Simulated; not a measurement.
K4Br2O in space group I4/mmm (No. 139; K on 4e, K on 4c, Br on 4e, O on 2a) under volume change, plane-wave PAW r²SCAN, shape and atoms relaxed at each volume.

```tsv
V (Å³/atom)	E − E(relaxed) (meV/atom)	P (GPa)	gap on the k-mesh (eV)
28.395	17.3	2.17	1.44
29.331	7.2	1.31	1.43
30.267	1.7	0.60	1.42
31.203	0.0	0.00	1.41
32.139	1.5	-0.50	1.40
33.075	5.6	-0.91	1.40
34.011	11.9	-1.24	1.39
```

### Question
What does a third-order Birch–Murnaghan fit give for V₀, B₀ and B′?

### Answer
V₀ = 31.20 Å³/atom, B₀ = 18.0 GPa, B′ = 5.2.

### Question
How does the gap respond to pressure near equilibrium?

### Answer
dE_g/d ln V ≈ -0.3 eV, so dE_g/dP = −(dE_g/d ln V)/B₀ ≈ 15 meV/GPa (for the gap sampled on this mesh).

The first step of the workflow began from a Materials Project structure, measured or hypothetical; the Crystallography Open Database files this formula in space group No. 139, but the cells were not matched. Its standing as an ambient phase is unchecked. The cell was relaxed with r²SCAN under the symmetry of its start; its stability against distortions is not shown here. Spin–orbit coupling is left out wherever it is not named.

Potentials: the later of the program's two PAW sets.
